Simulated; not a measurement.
The relaxed structure here is a generated cell of HfN: the first start was made by a random draw of sites in a space group, and the end was not matched to a known phase here, so it may be hypothetical. Known forms of HfN include space group No. 225.

One stationary structure of HfN. Space group Cmc2₁ (No. 36). These are PBEsol (plane waves to 420 eV, PAW, scalar-relativistic) values and carry that method's errors.

```xyz
8
Lattice="1.5390 -8.3352 0.0000 1.5390 8.3352 0.0000 0.0000 0.0000 5.8586" Properties=species:S:1:pos:R:3 pbc="T T T"
Hf     1.5390    -3.4293     3.4050
Hf     1.5390    -7.9047     0.8305
Hf     1.5390     3.4293     0.4757
Hf     1.5390     7.9047     3.7598
N      1.5390     4.3936     2.2338
N      1.5390     0.0075     5.2272
N      1.5390    -4.3936     5.1631
N      1.5390    -0.0075     2.2979
```

For HfN, the volume per atom comes out as 18.79 Å³, the band gap is zero (metallic) and the density of states at the Fermi level is about 0.21 states/eV/atom (0.05 eV Fermi–Dirac broadening, 15×15×8 k-mesh). The shortest distances is Hf–N 2.00 Å; N–N 2.93 Å; Hf–Hf 3.05 Å and the k-mesh is 15×15×8.

Band energies at high-symmetry points (eV from the Fermi level; labels of this space group; no spin-orbit coupling), from −5 eV up to 3.9 eV:

```csv
point,energies
Γ,-4.65 -4.36 -4.01 -3.88 -3.61 -2.76 -2.74 -2.02 -1.92 -1.35 -1.24 -0.62 0.90 1.93 2.78 3.11 3.28 3.29 3.41 3.85 3.87
Y,-4.65 -4.21 -4.00 -3.88 -3.68 -3.07 -2.74 -1.92 -1.49 -1.33 -1.23 -1.09 1.57 1.88 2.38 2.74 3.04 3.09 3.29 3.70 3.75
C0,-4.61 -4.41 -3.62 -3.61 -3.40 -2.94 -2.90 -2.76 -1.57 -0.47 0.13 0.39 0.95 1.57 2.25 2.34 2.51 3.45 3.70 3.73
Σ0,-4.61 -4.41 -3.62 -3.61 -3.40 -2.94 -2.90 -2.76 -1.57 -0.47 0.13 0.39 0.95 1.57 2.25 2.34 2.51 3.45 3.70 3.73
Z,-4.59 -4.59 -4.13 -4.13 -3.54 -3.54 -3.44 -3.44 -3.30 -3.30 -1.20 -1.20 1.38 1.38 1.58 1.58 3.07 3.07 3.37 3.37 3.86 3.86
A0,-4.75 -4.75 -3.78 -3.78 -3.71 -3.71 -3.54 -3.54 -3.25 -3.25 -0.07 -0.07 0.92 0.92 1.54 1.54 3.32 3.32 3.70 3.70
E0,-4.75 -4.75 -3.78 -3.78 -3.71 -3.71 -3.54 -3.54 -3.25 -3.25 -0.07 -0.07 0.92 0.92 1.54 1.54 3.32 3.32 3.70 3.70
T,-4.59 -4.59 -4.04 -4.04 -3.54 -3.54 -3.45 -3.45 -3.44 -3.44 -1.12 -1.12 1.47 1.47 1.65 1.65 2.80 2.80 3.36 3.36 3.38 3.38
```

No spin polarisation in the result.

It was reached from a disturbed copy of a P6/mmm (No. 191) cell, against which it lies -2.06 eV/atom.
